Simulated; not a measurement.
All numbers below come from DFT PBE, scalar-relativistic, plane waves, PAW. Settings: cutoff 420 eV, Γ-centred meshes spaced at most about 0.3 Å⁻¹, and about 0.25 Å⁻¹ or finer for metals (2π included), Gaussian smearing. Collinear spin in cells that started with moments and kept them past the coarse steps, no spin elsewhere.

Temperature and zero-point effects are left out. All come from trial cells, and lower structures may exist.

Task: Which of these relaxed structures of Ti2VS4 is the lowest in energy?
A.

Space group P3m1 (No. 156). a = 6.037 Å, b = 6.037 Å, c = 4.727 Å, α = 90.00°, β = 90.00°, γ = 120.00°
```csv
atom,site,symmetry,x,y,z
Ti,1c,3m.,0.6667,0.3333,0.8253
Ti,1a,3m.,0.0000,0.0000,0.1440
V,1a,3m.,0.0000,0.0000,0.5941
S,3d,.m.,0.1798,0.8202,0.8426
S,1c,3m.,0.6667,0.3333,0.3255
```

B.

Space group Immm (No. 71). a = 6.223 Å, b = 6.271 Å, c = 6.378 Å, α = 90.00°, β = 90.00°, γ = 90.00°
| atom | site | symmetry | x | y | z |
| --- | --- | --- | --- | --- | --- |
| Ti | 4j | mm2 | 0.0000 | 0.5000 | 0.2879 |
| V | 2c | mmm | 0.0000 | 0.0000 | 0.5000 |
| S | 8n | ..m | 0.7502 | 0.2317 | 0.0000 |

Result: B. It has space group Immm (No. 71); the next, A, with space group P3m1 (No. 156), lies 0.39 eV/atom higher. Largest moments: B 1.6 μB, A 0.8 μB. Counting S atoms around Ti and V (those within 1.25 times the shortest such distance or 1.15 times the sum of covalent radii, 1.27 where that leaves under three; a plus sign parts nearer from farther groups; a slash parts the counts of unlike sites), the lowest has Ti 4+4, V 4 and the next has Ti 3/2+6, V 3.

No Hubbard U is applied to the 3d shell of V. Another magnetic order may lie lower. Cells relaxed within their symmetry can be saddle points. Some types were kept out of the candidates beforehand, so the set may lack a known form.

Of two of the runs behind this (PBE cell relaxation; inputs of 7 atoms), the shorter took 2.3 min of wall time and the longer 4.9 min, on one thread of Intel Xeon 6975P-C (Granite Rapids). Launch command: `dft run input.yaml --threads 1 --pin off --max-ram 2560MiB --backend cpu --events-out ev --progress --plain --runs-dir out`. The hosts were shared, so the times are rough. The program was a development build.
